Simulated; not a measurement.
Input file:

```yaml
crystal:
  lattice:
    - [4.3441201985, 0.0, 0.0]
    - [-2.1720600992, 3.762118449, 0.0]
    - [0.0, 0.0, 5.8428027748]
  atoms:
    - { symbol: Bi, position: [0.3333333333, 0.6666666667, 0.0] }
    - { symbol: Re, position: [0.0, 0.0, 0.2348279875] }
    - { symbol: Re, position: [0.0, 0.0, 0.7651720125] }
    - { symbol: Pb, position: [0.6666666667, 0.3333333333, 0.5] }
basis:
  ecutwfc: 420
kpoints:
  mp_grid: { grid: [12, 12, 8] }
hamiltonian:
  xc: pbe
scf:
  occupations: { method: gaussian, width: 0.1 }
output:
  forces: true
  stress: true
  eigenvalues: true
```

It can be run as
```bash
dft run input.yaml --threads 1 --pin off --backend cpu --events-out ev --progress --plain --runs-dir out  # memory cap (--max-ram) not shown
```

The calculation used an electronic-structure code, DFT PBE, scalar-relativistic, plane waves, PAW.

Abridged output:

```
Pseudopotentials: kind: paw
Pseudopotential: Bi, paw, valence charge 15, recommended cutoff 420 eV (normal)
Pseudopotential: Re, paw, valence charge 15, recommended cutoff 420 eV (normal)
Pseudopotential: Pb, paw, valence charge 14, recommended cutoff 420 eV (normal)
Functional definition: PBE
Crystal: 4 atoms, lattice volume = 95.489 Å³
Basis set: ecut = 420 eV, 1873 PW (Γ), exchange–correlation on 60×60×80 points (8 copies of the dense FFT grid, shifted against one another)
Bands: 36, of which v1, the nominal top of the filled ones, is band 30 counted from 1 (29 counted from 0)
Symmetry: 12 space group operations
Space group: P-6m2 (ITA 187), of the structure as read, at distance tolerance 4.6e-5 Å
k-points: 95 of 1152 (time reversal used)
Initial density: superposition of atomic densities (neutral atoms: chi_scale 0, normalization atom), corrected by the library's trained network
Initial wavefunctions: pseudopotential atomic-orbital guess
Functional: x = pbe(κ = 0.804, μ = 0.21951497), c = pbe(β = 0.06672455)
SCF iter   1: F=—  HF=-46034.352703 eV  |F-HF|=—  |Δ(HF+E_count)|=         —  Δρ=3.35e-3  dr2=1.22e-2  ethr=1.77e-3  ⟨swp⟩=6.7  Hψ=13705  notcnv=0
SCF iter   2: F=—  HF=-46034.354924 eV  |F-HF|=—  |Δ(HF+E_count)|=   2.22e-3  Δρ=1.98e-3  dr2=3.87e-3  ethr=2.06e-5  ⟨swp⟩=2.4  Hψ=6869  notcnv=0
SCF iter   3: F=—  HF=-46034.353888 eV  |F-HF|=—  |Δ(HF+E_count)|=   1.04e-3  Δρ=5.30e-4  dr2=1.80e-4  ethr=6.56e-6  ⟨swp⟩=2.0  Hψ=4305  notcnv=0
SCF iter   4: F=—  HF=-46034.354132 eV  |F-HF|=—  |Δ(HF+E_count)|=   2.44e-4  Δρ=1.06e-4  dr2=1.60e-5  ethr=3.06e-7  ⟨swp⟩=2.0  Hψ=4408  notcnv=0
SCF iter   5: F=—  HF=-46034.354100 eV  |F-HF|=—  |Δ(HF+E_count)|=   3.19e-5  Δρ=4.00e-5  dr2=2.86e-6  ethr=2.72e-8  ⟨swp⟩=2.0  Hψ=4344  notcnv=0
SCF iter   6: F=—  HF=-46034.354102 eV  |F-HF|=—  |Δ(HF+E_count)|=   1.53e-6  Δρ=1.46e-5  dr2=3.70e-7  ethr=4.84e-9  ⟨swp⟩=2.0  Hψ=4271  notcnv=0
SCF iter   7: F=-46034.354102 eV  HF=-46034.354102 eV  |F-HF|=3.64e-9  |Δ(HF+E_count)|=   1.07e-7  Δρ=4.12e-6  dr2=2.76e-8  ethr=1.69e-10  ⟨swp⟩=9.6  Hψ=15615  notcnv=0
SCF 1 converged in 7 iterations: F = -46034.354102 eV  dr2 = 2.76e-8
SCF converged after 7 iterations
Free energy (F): -46034.354102 eV
Harris-Foulkes:  -46034.354102 eV  (|F-HF|=3.64e-9)
Internal energy: -46034.327010 eV  (E = F + TS)
E sigma→0 (E₀):  -46034.340556 eV
Entropy (-TS):   -0.027092 eV (-6.773 meV/atom)
Fermi energy:    14.114152 eV
--- Per-component energies (eV) ---
  E_band       = -455.099086
  E_kinetic    = 1665.058155
  E_local      = -4774.021575  (includes V_loc(G=0)·N_el)
  E_nonlocal   = 1017.555798
  E_hartree    = 1714.852075
  E_xc         = -1169.346611
  E_vxc        = -872.169999  (∫ρ·V_xc dr)
  E_paw        = -38396.761761  (= ΣΔE_a)
  E_vpaw       = -921.227767  (= ΣTr[D̂ρ^β])
  E_aug_tail   = -0.000551  (compensation charges beyond the density's cutoff)
  E_ewald      = -6091.662540
  E_smearing   = -0.027092  (= −TS)
--- Forces (eV/Å), atoms counted from 1 ---
  atom   1  Bi     0.00000000     0.00000000     0.00000000
  atom   2  Re     0.00000000     0.00000000    -0.23465042
  atom   3  Re     0.00000000     0.00000000     0.23465042
  atom   4  Pb     0.00000000     0.00000000     0.00000000
--- Stress (GPa, compression-positive) ---
       -1.523502       0.000000       0.000000
        0.000000      -1.523502       0.000000
        0.000000       0.000000     -19.821806
  P = ⅓ Tr σ = -7.6229 GPa (-76.229 kbar)
--- Band table (eV; the first three rows and the last of 95) ---
  k-point 0: bands = ["-65.4824", "-65.4584", "-27.7194", "-27.3361", "-27.3361", "-27.2950", "-27.2905", "-27.2905", "-8.5246", "-8.5246", "-8.5133", "-8.5133", "-8.4963", "-2.2943", "-2.2943", "-2.2658", "-2.2563", "-2.2563", "1.9968", "5.7685", "9.0077", "10.5079", "10.5079", "10.9033", "12.3828", "12.3828", "13.5776", "13.5776", "15.0944", "15.0944", "15.7730", "15.7730", "17.1456", "17.7749", "18.0598", "18.3557"]
  k-point 1: bands = ["-65.4819", "-65.4589", "-27.7086", "-27.3351", "-27.3351", "-27.3065", "-27.2916", "-27.2916", "-8.5246", "-8.5246", "-8.5133", "-8.5133", "-8.4963", "-2.2945", "-2.2945", "-2.2654", "-2.2563", "-2.2563", "2.0420", "5.5559", "9.3277", "10.5692", "10.5692", "11.0204", "12.4362", "12.4362", "13.3915", "13.3915", "14.7425", "14.7425", "16.2585", "16.2585", "16.3703", "17.1094", "18.3755", "19.1712"]
  k-point 2: bands = ["-65.4807", "-65.4601", "-27.6796", "-27.3370", "-27.3321", "-27.3321", "-27.2946", "-27.2946", "-8.5246", "-8.5246", "-8.5133", "-8.5133", "-8.4961", "-2.2952", "-2.2952", "-2.2643", "-2.2561", "-2.2561", "2.1628", "5.1138", "10.0936", "10.7432", "10.7432", "11.3467", "12.5883", "12.5883", "12.9504", "12.9504", "14.2902", "14.2902", "15.1965", "16.0930", "17.0335", "17.0335", "18.9067", "19.8959"]
  k-point 94: bands = ["-65.4786", "-65.4621", "-27.6254", "-27.3920", "-27.3309", "-27.3294", "-27.3036", "-27.3022", "-8.5295", "-8.5220", "-8.5079", "-8.5034", "-8.4880", "-2.3062", "-2.2991", "-2.2372", "-2.2342", "-2.2339", "3.2394", "5.8960", "9.6361", "9.7899", "10.4092", "10.7089", "12.0547", "12.2666", "12.9114", "13.1022", "13.6076", "13.7321", "14.6328", "14.7204", "15.1180", "15.2895", "20.1381", "20.4678"]
```

The calculation finished and met its thresholds.

Spin–orbit coupling is left out, which can shift energies with elements as heavy as these.

Timing: the PBE single point behind this (4 atoms in its input) took 37 s of wall time on one thread (processor not recorded). The program was a development build.
